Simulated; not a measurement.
The relaxed structure here is a generated cell of Ge: the first start was made by placing the elements on the sites of a structure type, and the end was not matched to a known phase here, so it may be hypothetical. Known forms of Ge include space group No. 227.

The end point of a relaxation of Ge. Space group Pm-3m (No. 221), simple cubic type. Method: PBE (plane waves to 420 eV, PAW, scalar-relativistic).

Space group Pm-3m (No. 221); a = 2.712 Å, b = 2.712 Å, c = 2.712 Å, α = 90.00°, β = 90.00°, γ = 90.00°

| atom | site | symmetry | x | y | z |
|---|---|---|---|---|---|
| Ge | 1a | m-3m | 0.0000 | 0.0000 | 0.0000 |

| Item | Value |
|---|---|
| Volume per atom | 19.95 Å³ |
| Band gap | no gap (metallic) |
| Density of states at the Fermi level | about 0.54 states/eV/atom (0.05 eV Fermi–Dirac broadening, 17×17×17 k-mesh) |
| Shortest distances | Ge–Ge 2.71 Å |
| k-mesh | 17×17×17 |

No spin polarisation in the result.

The run could not lose the symmetry of its start, so the end can be a saddle point.

It was reached from a disturbed copy of a I4/mmm (No. 139) cell (AFLOW prototype A_tI2_139_a (A6, as in In)), against which it lies -0.08 eV/atom.
